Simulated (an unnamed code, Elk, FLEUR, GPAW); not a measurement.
# Equation of state of CsH under PBEsol

The structure is cubic, space group Fm-3m (No. 225). Conventional cell: a = 6.376 Å, b = 6.376 Å, c = 6.376 Å, α = 90.00°, β = 90.00°, γ = 90.00°. Cs (site symmetry m-3m) has 6 H at 3.19 Å as nearest neighbours. H (site symmetry m-3m) is surrounded by 6 Cs at 3.19 Å.

The cell was scaled at fixed shape and fractions and run with the unnamed code, JTH PAW, cutoff 1200 eV; PBEsol, k mesh 7 × 7 × 7 on the cell of 2 atoms, fermi-dirac occupations of 0.05 eV, no spin polarisation, no spin-orbit coupling. The potentials were made for PBE. Energies are those that the program minimises, any entropy of the smearing included.

| V (Å³/atom) | energy over the lowest row (meV/atom) |
| --- | --- |
| 30.4567 | 0.083 |
| 31.1047 | 0.000 |
| 31.7527 | 0.746 |
| 32.4007 | ? |
| 33.0488 | 4.413 |
| 33.6968 | 7.199 |
| 34.3448 | 10.541 |

**Question.** Fit the third-order Birch-Murnaghan form, give V0, B0 and B′, and predict the energy left open.

**Answer.** With y = (V0/V)^(2/3), E = E0 + (9 V0 B0/16) [(y - 1)³ B′ + (y - 1)² (6 - 4y)]. Least squares through the rows shown give V0 = 30.8398 Å³/atom, E0 = -0.071 meV, B0 = 10.14 GPa (1 eV/Å³ = 160.218 GPa) and B′ = 3.78, with a largest miss of 0.002 meV. At V = 32.4007 the form with these constants gives 2.239 meV; the run gave 2.240 meV an atom. Other set-ups at this level, from all their volumes (Å³/atom, GPa): unnamed code, unnamed-code PAW (made for PBE): V0 30.579, B0 10.07; Elk, all-electron APW+lo, large basis: V0 30.579, B0 10.08; FLEUR, all-electron, FLAPW: V0 30.587, B0 10.09; GPAW, PAW data sets generated for this functional: V0 30.743, B0 9.903.

Wall-clock times with 2 atoms in the input, where recorded: PBEsol equation of state in the unnamed code (2 runs), 5.9 to 19 s each on 1 to 2 threads. Each time covers all that its run computed. The hosts were shared, and the unnamed code was a development build.
